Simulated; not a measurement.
FeBiO$_{3}$: computed property card

FeBiO3:
```
CELL_PARAMETERS angstrom
      2.78908     1.61028     4.62234
     -2.78908     1.61028     4.62234
      0.00000    -3.22056     4.62234
ATOMIC_POSITIONS crystal
  Fe 0.77824 0.77824 0.77824
  Fe 0.27824 0.27824 0.27824
  Bi 0.50013 0.50013 0.50013
  Bi 0.00013 0.00013 0.00013
  O  0.56609 0.10595 0.97267
  O  0.10595 0.97267 0.56609
  O  0.97267 0.56609 0.10595
  O  0.47267 0.60595 0.06609
  O  0.06609 0.47267 0.60595
  O  0.60595 0.06609 0.47267
```
The run is spin-polarised; directions of the spins, atom by atom: ↑ ↓ 0 0 0 0 0 0 0 0.

Space group R3c (No. 161); conventional cell a = b = 5.578 Å, c = 13.867 Å, α = β = 90.00°, γ = 120.00°.

Method: DFT-r²SCAN with PAW potentials. The cell and atoms are relaxed at this level. Other levels are named where they apply.

Cell and energy:

* **Volume per atom**: 12.46 Å³
* **Density**: 8.34 g/cm³
* **Formation energy from the elements (no fitted shifts)**: -1.45 eV/atom

Electronic structure:

* **Band gap**: 1.93 eV (indirect)
* **Valence-band maximum**: off the standard path, at k = (0.125, 0.391, 0.281) in fractions of the reciprocal vectors
* **Conduction-band minimum**: at T
* **Smallest direct gap on the standard path**: 1.95 eV
* **Electron effective mass**: 3.5, 3.8, 3.8 mₑ (principal values)
* **Hole effective mass**: 0.73, 2.9, 4.7 mₑ (principal values)

Magnetism:

Magnetic order: antiferromagnetic
Net moment: 0.00 μB per atom

Mechanics:

* **Bulk modulus (Birch–Murnaghan fit)**: 101 GPa
* **Pressure derivative B′**: 8.0

Charges:

- Bader charges = Fe +1.81, Bi +1.95, O -1.26 e

Symmetry was held in the r²SCAN relaxation, as lowered by the spin order. Magnetic state: antiferromagnetic, chosen from 4 collinear starts compared on coarse meshes (ties went to the first, and starts can fall back to one state), not a proven ground state. Textbook magnetic order: antiferromagnetic. Other orbital occupations within this spin state were not tried. No Hubbard U is applied. Point labels and valley counts follow the cell and symmetry of the run, lower than the named group. The references are the lowest solids computed at this level, not always the standard phases (solids in place of the gases). Spin–orbit coupling is left out wherever it is not named.

Potentials: the earlier of the program's two PAW sets. The files were generated under PBE; for other functionals the program regenerates the frozen cores, and for LDA and PBEsol the local potential too.
